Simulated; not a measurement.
A starting guess for BaTiO3:

```
CELL_PARAMETERS angstrom
      3.99715     0.00000     0.00000
      0.00000     3.99715     0.00000
      0.00000     0.00000     3.99715
ATOMIC_POSITIONS crystal
  Ba 0.00000 0.00000 0.00000
  Ti 0.50000 0.50000 0.50000
  O  0.00000 0.50000 0.50000
  O  0.50000 0.50000 0.00000
  O  0.50000 0.00000 0.50000
```

Q: What pressure does PBEsol (plane waves, PAW) find here?

A: -3.5 GPa.

Q: Cell and atoms are relaxed under the start's symmetry. What changes?

A: The volume shrinks by 2.0 % and the energy changes by -3 meV/atom; space group Pm-3m. Structure at the end of this first relaxation, on a coarse k-mesh:
```
CELL_PARAMETERS angstrom
      3.96988     0.00000     0.00000
      0.00000     3.96988     0.00000
      0.00000     0.00000     3.96988
ATOMIC_POSITIONS crystal
  Ba 0.00000 0.00000 0.00000
  Ti 0.50000 0.50000 0.50000
  O  0.00000 0.50000 0.50000
  O  0.50000 0.50000 0.00000
  O  0.50000 0.00000 0.50000
```

This is a known high-temperature phase of the composition, computed here at zero pressure and temperature. The cell was relaxed with PBEsol under the symmetry of its start; whether a distortion lowers the energy is not shown. No spin polarisation was allowed. Spin–orbit coupling is left out wherever it is not named.

Potentials: the later of the program's two PAW sets.
